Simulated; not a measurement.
An elastic tensor (GPa, Voigt order, standard axes) from PBEsol (plane waves, PAW):

```csv
,1,2,3,4,5,6
1,231,146,146,0.0,0.0,0.0
2,146,231,146,0.0,0.0,0.0
3,146,146,231,0.0,0.0,0.0
4,0.0,0.0,0.0,60.0,0.0,0.0
5,0.0,0.0,0.0,0.0,60.0,0.0
6,0.0,0.0,0.0,0.0,0.0,60.0
```

Q: Which of these materials gives this?
(A) ScAl3, Cu3Au type
(B) GaN, rock salt
(C) Ti3AlN, anti-perovskite
(D) AlN, rock salt

A: C, Ti3AlN, anti-perovskite

Space group Pm-3m (anti-perovskite). The workflow started from a Materials Project entry (that database holds measured and hypothetical structures alike); the Crystallography Open Database copy checked does not list it. Whether it is the stable phase at ambient conditions was not checked. Symmetry was held in the PBEsol relaxation; of distortions, only those at the zone centre were tested. No spin polarisation was allowed. As this level gives no gap, shear constants depend on the k-mesh and smearing (Fermi–Dirac, 0.1 eV here).

Potentials: the later of the program's two PAW sets.
